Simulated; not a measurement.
With plane-wave PAW PBEsol, BaTiO₃ in the orthorhombic phase (Amm2; Ba on 2a, Ti on 2b, O on 4e, O on 2a) relaxes to a = 3.950 Å, b = 5.658 Å, c = 5.679 Å. Ba has 12 nearest neighbours from 2.75 Å (cuboctahedral). Its formation energy from the elements is -3.18 eV/atom, with no fitted shifts.

The Kohn–Sham gap is 2.15 eV (indirect). The screened hybrid HSE06 puts the gap at 3.64 eV. Gap from PBEsol with spin–orbit coupling: 2.15 eV. Electrons at the band edge weigh 0.47, 0.76, 1.1 mₑ (principal values).

An equation-of-state fit gives a bulk modulus of 123 GPa. Born charges are Ba +2.80, Ti +6.37, O -3.19 to -2.99 e.

This is a known low-temperature phase of the composition, computed here at zero pressure and temperature. Symmetry was held in the PBEsol relaxation; whether a distortion lowers the energy is not shown. The run is not spin-polarised. The references are the lowest solids computed at this level, not always the standard phases (solids in place of the gases). Scalar-relativistic: spin–orbit coupling is off unless named, which matters more the heavier the elements.

Potentials: the earlier of the program's two PAW sets. The files were generated under PBE; for other functionals the program regenerates the frozen cores, and for LDA and PBEsol the local potential too.
